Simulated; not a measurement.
NaInSe₂ (space group R-3m)

```
CELL_PARAMETERS angstrom
      1.98533     1.14623     6.96547
     -1.98533     1.14623     6.96547
      0.00000    -2.29246     6.96547
ATOMIC_POSITIONS crystal
  Na 0.50000 0.50000 0.50000
  In 0.00000 0.00000 0.00000
  Se 0.74032 0.74032 0.74032
  Se 0.25968 0.25968 0.25968
```

The volume is varied about the relaxed value V₀ at fixed cell shape. The atoms relax within the cell's symmetry.

The numbers are results of PBEsol (plane waves to 420 eV, PAW, scalar-relativistic), not measurements. k mesh 10×10×10 (Γ-centred), Fermi-Dirac smearing 0.05 eV. The energy includes the smearing's −TS. Stress and pressure are positive under compression. With the shape held, the modulus is that of even scaling; a crystal free to change shape is softer. NaInSe2 was relaxed with its symmetry unable to fall. ΔE is measured from the relaxed starting cell.

```
V (Å³/atom)  ΔE (meV/atom)
-----------  -------------
21.399                38.7
21.993            withheld
22.588                 8.7
23.182                 2.1
23.776                 0.0
24.371                 1.9
24.965                 7.2
25.560                15.5
26.154                26.5
```

Q: Fit a third-order Birch-Murnaghan form (E₀, V₀, B₀, B₀′ free) to the given rows and predict ΔE at V = 21.993.

A: Least squares on the 8 given rows: ΔE = E₀ + (9V₀B₀/16)·y²·[2 + (B₀′ − 4)y], y = (V₀/V)^(2/3) − 1, with V₀ = 23.778 Å³/atom, B₀ = 42.74 GPa (160.2 GPa = 1 eV/Å³; the term in eV is multiplied by 1000), B₀′ = 4.64, E₀ = -0.01 meV/atom; root-mean-square residual 0.03 meV/atom. At 21.993 the fit gives 20.7 meV/atom; the calculation gives 20.7 meV/atom, the same to the digits shown. For the pressure the fit gives 4.00 GPa against the computed 3.99 GPa.

(Under strain, the slope of the energy per volume gives the stress and its curvature an elastic modulus.)
